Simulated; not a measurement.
The relaxed structure here is a generated cell of Fe2Si: the first start was made by placing the elements on the sites of a structure type, and the end was not matched to a known phase here, so it may be hypothetical.

A relaxed structure of Fe2Si. Level of theory: r2SCAN (plane waves to 500 eV, PAW, scalar-relativistic).

```xyz
6
Lattice="3.3840 0.0000 0.0000 0.0000 3.3840 0.0000 0.0000 0.0000 6.1389" Properties=species:S:1:pos:R:3 pbc="T T T"
Fe     0.0000     0.0000     0.0000
Fe     1.6920     1.6920     0.0000
Fe     1.6920     0.0000     2.1707
Fe     0.0000     1.6920     3.9682
Si     1.6920     0.0000     4.4463
Si     0.0000     1.6920     1.6925
```

### Question
Find the space group and the Wyckoff positions (tolerance 0.01 Å).

### Answer
Space group P4/nmm, origin choice 1 (No. 129); a = b = 3.3840 Å, c = 6.1389 Å, α = β = γ = 90.00°

```csv
atom,site,symmetry,x,y,z
Fe,2a,-4m2,0.0000,0.0000,0.0000
Fe,2c,4mm,0.5000,0.0000,0.3536
Si,2c,4mm,0.0000,0.5000,0.2757
```

### Question
Give the shortest distances between elements (the closest pairs, up to four, under 3.6 Å).

### Answer
Fe–Si 2.28 Å; Fe–Fe 2.39 Å; Si–Si 3.38 Å.

```yaml
volume_per_atom: 11.72 Å³
band_gap: no gap (metallic)
Density of states at the Fermi level: about 0.36 states/eV/atom (0.05 eV Fermi–Dirac broadening, 14×14×8 k-mesh)
magnetic_moment: net 1.31 μB/atom, ferromagnetic
```

Spin state reached: ferromagnetic (net 1.31 μB/atom), from parallel starting moments; other spin orders were not run from this start. r2SCAN tends to overstate moments in metals.

The run could not lose the symmetry of its start, so the end can be a saddle point.
